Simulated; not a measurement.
CaSi$_{2}$ in space group P-3m1 (No. 164; Ca on 1a, Si on 2d) is relaxed with DFT-PBEsol with PAW potentials. What lattice parameters of the conventional cell result?

a = 3.871 Å, c = 4.813 Å.

Give the free coordinates with the occupied sites.

In one choice of origin and axes:

| atom | site | symmetry | x | y | z |
|---|---|---|---|---|---|
| Ca | 1a | -3m. | 0.0000 | 0.0000 | 0.0000 |
| Si | 2d | 3m. | 0.3333 | 0.6667 | 0.4136 |

Is it a metal or does it have a gap at this level?

No gap at this level.

The workflow started from an entry of the Crystallography Open Database (COD). Whether it is the stable phase at ambient conditions was not checked. Symmetry was held in the PBEsol relaxation; its stability against distortions is not shown here.

Potentials: the later of the program's two PAW sets.
